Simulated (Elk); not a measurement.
# K2Pt with the speed of light scaled

```xyz
3
Lattice="0.0000 3.7815 3.7815 3.7815 0.0000 3.7815 3.7815 3.7815 0.0000" Properties=species:S:1:pos:R:3 pbc="T T T"
K     5.6722    5.6722    5.6722
K     1.8907    1.8907    1.8907
Pt    0.0000    0.0000    0.0000
```

The cell is Materials Project entry mp-1062676, used as a structure alone.

Level of theory: DFT with LDA, scalar-relativistic, in Elk 11.2.3 (with local patches); a Γ-centred 7×7×7 k mesh, Fermi–Dirac smearing of 0.054 eV, R·Kmax = 7.5, lmax = 8, sphere radii K 2.64, Pt 3.08 bohr, no spin polarisation. all-electron APW+lo with Dirac cores.

Spin–orbit coupling is left out of the bands (the Dirac cores keep it), which matters for the heavy atoms. The Elk basis is close to the shipped one, so empty levels can be off by a tenth of an eV or more.

The speed of light is multiplied by the factor in the first column at a fixed cell: 100 is the non-relativistic limit, and factors under 1 make relativity stronger than in nature. Core levels are depths below the Fermi level (valence top where gapped); d and s states are counted within 12 eV under the Fermi level.

| c/c0 | gap (eV) | Pt 5s (eV) | Pt 4p splitting (eV) | centre of filled d (eV) | filled s in the sphere (e) | sphere electrons − Z, Pt |
| --- | --- | --- | --- | --- | --- | --- |
| 0.75 | ? | 124.4 | 208.26 | -0.63 | 1.38 | -0.075 |
| 0.8 | 0.86 | 114.8 | 169.31 | -0.74 | 1.28 | -0.094 |
| 1 | 1.31 | 95.3 | 90.68 | ? | 1.04 | -0.151 |
| 1.3 | 1.23 | 85.0 | 47.96 | -1.23 | 0.90 | -0.191 |
| 100 | 0.45 | 74.0 | 0.01 | -2.07 | ? | -0.239 |

Question: Give the missing entry: row "1", column "centre of filled d (eV)".

Answer: -0.95.

Question: Give the missing entry: row "0.75", column "gap (eV)".

Answer: 0.69.

Question: Give the missing entry: row "100", column "filled s in the sphere (e)".

Answer: 0.72.

Question: How does the Pt 4p splitting scale with c?

Answer: From c/c0 = 0.75 to 1.3 it falls from 208.26 to 47.96 eV, a power of c^-2.67. First-order theory gives c^−2; the excess comes from higher orders in (Z/c)², which pull the p1/2 state in.

Cost: 5 timed runs behind this (inputs of 3 atoms) took 34 to 37 s of wall time each (median 36 s), on one thread of Arm Neoverse V1. Launch command: `OMP_NUM_THREADS=1 elk`. The hosts were shared, so the times are rough.
